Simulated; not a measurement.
Problem. Monolayer V2BrIS2 (Janus FeOCl-type, Pmm2 in the vacuum cell, 6 atoms) is relaxed with PBE (plane waves, PAW). What in-plane lattice and thickness result?

Solution. a = 3.689 Å, b = 4.766 Å; 5.71 Å between the outermost nuclei.

Electronic character: metallic. Work function: 5.10 eV on the upper (iodine) side, 5.50 eV on the lower (bromine) side. Step of the vacuum level across the layer: 0.40 eV. Magnetic order: ferromagnetic. Net moment: 0.67 μB per atom.

The layer was typed in or built on a layer type; whether it exists free-standing was not checked. The cell was relaxed with PBE under the symmetry of its start; whether a distortion lowers the energy is not shown. Magnetic state: ferromagnetic, chosen from 3 collinear starts compared on coarse meshes (ties went to the first, and starts can fall back to one state), not a proven ground state. No Hubbard U is applied. The compound may be a true metal, but semilocal functionals without U, or a wrong spin order, can also close a gap. Scalar-relativistic: spin–orbit coupling is off unless named, which matters more the heavier the elements.

Potentials: the later of the program's two PAW sets.
